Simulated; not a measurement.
**Computed properties of MoIr**

MoIr:
```cif
data_IrMo
_chemical_formula_sum 'Ir1 Mo1'
_space_group_name_H-M_alt 'P 1'
_space_group_IT_number 1
_cell_length_a 3.61925
_cell_length_b 3.61925
_cell_length_c 3.61925
_cell_angle_alpha 60.000
_cell_angle_beta 60.000
_cell_angle_gamma 60.000
loop_
_space_group_symop_operation_xyz
  'x, y, z'
loop_
_atom_site_label
_atom_site_type_symbol
_atom_site_fract_x
_atom_site_fract_y
_atom_site_fract_z
_atom_site_occupancy
Ir1 Ir 0.00000 0.00000 0.00000 1
Mo1 Mo 0.50000 0.50000 0.50000 1
```

Space group Fm-3m (No. 225), rock salt; conventional cell a = b = c = 5.118 Å, α = β = γ = 90.00°.

Method: plane-wave PAW PBEsol. Geometry: relaxed at this level of theory. Other levels are named where they apply.

### Cell and energy

- Volume per atom = 16.76 Å³
- Density = 14.27 g/cm³
- Formation energy from the elements (no fitted shifts) = 0.83 eV/atom

### Electronic structure

Electronic character: metallic (no gap)
Density of states at the Fermi level: 1.2 states/eV per atom (mean over ±0.08 eV)
Gap with spin–orbit coupling: none (metallic)

### Mechanics

- Bulk modulus (Birch–Murnaghan fit) = 246 GPa
- Pressure derivative B′ = 4.5
- Elastic constants (relaxed ions, GPa) = C11 = 253, C12 = 244, C44 = -4.5
- Mechanical stability = unstable (C has a negative eigenvalue)

### Phonons

- Highest zone-centre frequency = 61 cm^-1
- Zone-centre stability = no imaginary mode at Γ

The start of the workflow was typed in or built on a structure type; neither database checked (COD, Materials Project) lists it. COD files the formula under space group No. 51. Its standing as an ambient phase is unchecked. The PBEsol relaxation kept the symmetry of its start. No spin polarisation was allowed. Its formation energy is positive at this level, so the cell may be metastable or incomplete. As this level gives no gap, shear constants depend on the k-mesh and smearing (Fermi–Dirac, 0.1 eV here). As this level gives no gap, phonon frequencies hold no LO–TO term and depend on the k-mesh and smearing (Fermi–Dirac, 0.1 eV here). The references are the lowest solids computed at this level, not always the standard phases. Spin–orbit coupling is left out wherever it is not named.

Potentials: the earlier of the program's two PAW sets. The files were generated under PBE; for other functionals the program regenerates the frozen cores, and for LDA and PBEsol the local potential too.
